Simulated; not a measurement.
Relaxed-ion elastic tensor of CoP in space group Pnma (No. 62; Co on 4c, P on 4c) in GPa (Voigt order), DFT-PBEsol with PAW potentials; density 6.75 g/cm³, 11.05 Å³ per atom.

```json
[
 {"": "1", "1": "390", "2": "163", "3": "136", "4": "0.0", "5": "0.0", "6": "0.0"},
 {"": "2", "1": "163", "2": "327", "3": "157", "4": "0.0", "5": "0.0", "6": "0.0"},
 {"": "3", "1": "136", "2": "157", "3": "352", "4": "0.0", "5": "0.0", "6": "0.0"},
 {"": "4", "1": "0.0", "2": "0.0", "3": "0.0", "4": "124", "5": "0.0", "6": "0.0"},
 {"": "5", "1": "0.0", "2": "0.0", "3": "0.0", "4": "0.0", "5": "149", "6": "0.0"},
 {"": "6", "1": "0.0", "2": "0.0", "3": "0.0", "4": "0.0", "5": "0.0", "6": "132"}
]
```

Question: Is the crystal mechanically stable?

Answer: Yes: the smallest eigenvalue of C is 124 GPa.

Question: Work out the Voigt, Reuss and Hill averages.

Answer: K_V = 220, K_R = 220, K_H = 220; G_V = 122, G_R = 118, G_H = 120 GPa.

Question: Give Young's modulus, Poisson's ratio, Pugh's ratio and the universal anisotropy index.

Answer: E = 9KG/(3K + G) = 304 GPa; ν = 0.27; K/G = 1.83 (near the Pugh limit of 1.75, no verdict); A_U = 5G_V/G_R + K_V/K_R − 6 = 0.17.

Question: Estimate the sound speeds and the Debye temperature.

Answer: v_l = √((K + 4G/3)/ρ) = 7500 m/s, v_t = √(G/ρ) = 4210 m/s, mean 4690 m/s; Θ = (h/k)(3n/4πV)^(1/3) v_m = 627 K.

Question: How much does each axis shrink under pressure?

Answer: Linear compressibilities β_i = Σ_j S_ij (j = 1 to 3): x 1.3, y 1.6, z 1.6 per TPa.

The workflow started from a Materials Project entry (that database holds measured and hypothetical structures alike); the Crystallography Open Database files this formula in space group No. 62, but the cells were not matched. Its standing as an ambient phase is unchecked. Symmetry was held in the PBEsol relaxation; whether a distortion lowers the energy is not shown. The run is not spin-polarised. As this level gives no gap, shear constants depend on the k-mesh and smearing (Fermi–Dirac, 0.1 eV here). On the denser mesh and wider smearing of the elastic run this cell carries a stress of 0.5 GPa.

Potentials: the later of the program's two PAW sets.
